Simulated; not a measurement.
BN (P6_3/mmc), relaxed and computed with several functionals (plane waves, PAW).

```csv
functional,a (Å),c (Å),V (Å³/atom),gap (eV),ΔH_f (eV/atom),B₀ by P(V) fit (GPa)
PBE+D3(BJ),___,___,___,___,___,___
LDA,2.487,6.536,8.76,3.44,-1.46,26.7
r²SCAN+D4,2.497,6.662,8.99,4.22,-1.38,30.8
```

Problem. Complete the blanks.

Solution. 
- PBE+D3(BJ), a (Å): 2.505
- PBE+D3(BJ), c (Å): 6.665
- PBE+D3(BJ), V (Å³/atom): 9.05
- PBE+D3(BJ), gap (eV): 3.63
- PBE+D3(BJ), ΔH_f (eV/atom): -1.24
- PBE+D3(BJ), B₀ by P(V) fit (GPa): 27.0

Not the usual ambient phase: BN, P6_3/mmc (B on 2b, N on 2d). Weakly bound layers, chains or molecules computed without a dispersion correction, so cells and soft constants are ill determined: BN, P6_3/mmc (B on 2b, N on 2d) with LDA. All cells were relaxed under the symmetry of their starts (and spin orders); stability against distortions was not tested throughout.

Potentials: the earlier of the program's two PAW sets. The files were generated under PBE; for other functionals the program regenerates the frozen cores, and for LDA and PBEsol the local potential too.

The program is a plane-wave DFT code.

Formation energies count from the lowest solids of the elements computed at the same level, not from gases.
